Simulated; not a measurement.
Ge$_{2}$H:
```
Ge2H
1.0
    3.99750     0.00000     0.00000
   -1.99875     3.46194     0.00000
    0.00000     0.00000    40.00000
Ge H
4 2
Direct
  0.66667   0.33333   0.45004
  0.00000   0.00000   0.46957
  0.00000   0.00000   0.53043
  0.33333   0.66667   0.54996
  0.66667   0.33333   0.41155
  0.33333   0.66667   0.58845
```
Free-standing layer in the xy plane with vacuum along z and no interaction between images.

Relaxed with r²SCAN+D4. Special points in fractions of this cell's reciprocal vectors: Γ (0.000, 0.000, 0.000); M (0.500, 0.000, 0.000); K (0.333, 0.333, 0.000).

### Question
List the band energies nearest the valence-band maximum at these points for r²SCAN+D4 (plane waves, PAW).

### Answer
In eV from the valence-band maximum; about four levels below and three above (degenerate sets whole), none deeper than 8.9 eV; points with the same levels are listed once.

```csv
k,below,above
Γ,-0.78 -0.78 0.00 0.00,1.06 1.48 3.61
M,-3.78 -2.48 -2.31 -1.56,1.70 1.91 2.78
K,-4.28 -4.28 -3.35 -3.35 -2.36,3.48 3.53 3.53
```

Space group P-3m1 (diamond (111) sheet of 2 bilayers). The layer was typed in or built on a layer type; whether it exists free-standing was not checked. The cell was relaxed with r²SCAN+D4 under the symmetry of its start; whether a distortion lowers the energy is not shown. Spin–orbit coupling is left out wherever it is not named.

Potentials: the later of the program's two PAW sets.
